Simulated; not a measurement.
### Question
Monolayer Os (flat triangular-type, P6/mmm in the vacuum cell, 1 atoms) is relaxed with plane-wave PAW PBE. What in-plane lattice constant results?

### Answer
a = 2.559 Å.

Electronic character: metallic. Work function: 5.93 eV. Magnetic order: ferromagnetic. Net moment: 0.61 μB per atom.

The layer was typed in or built on a layer type; whether it exists free-standing was not checked. It is flat by the symmetry kept. The PBE relaxation kept the symmetry of its start; whether a distortion lowers the energy is not shown. The final state is ferromagnetic, chosen from 2 collinear starts compared on coarse meshes (ties went to the first, and starts can fall back to one state), not a proven ground state. Spin–orbit coupling is left out wherever it is not named.

Potentials: the later of the program's two PAW sets.
